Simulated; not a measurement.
With PBE+D3(BJ) (plane waves, PAW), BN in the hexagonal phase (P6_3mc; Pearson symbol hP12) relaxes to a = 2.506 Å, c = 19.799 Å. B on 2a has 3 nearest neighbours from 1.45 Å (trigonal planar); N on 2b has 3 nearest neighbours from 1.45 Å (trigonal planar); B on 2b has 3 nearest neighbours from 1.45 Å (trigonal planar); N on 2b has 3 nearest neighbours from 1.45 Å (trigonal planar). Its formation energy from the elements is -1.25 eV/atom, with no fitted shifts.

The Kohn–Sham gap is 4.16 eV (indirect). The valence maximum lies on the K–Γ line, 7 % of the way from K and the conduction minimum at M (3 equivalent valleys). Electrons at the band edge weigh 0.26, 1.1, 2.7 mₑ (principal values).

The bulk modulus is 27.9 GPa.

The start of the workflow was typed in or built on a structure type. Its sites differ from those of the usual phase in this space group: another stacking or structure type. Symmetry was held in the PBE+D3(BJ) relaxation; its stability against distortions is not shown here. The references are the lowest solids computed at this level, not always the standard phases (solids in place of the gases).

Potentials: the later of the program's two PAW sets.
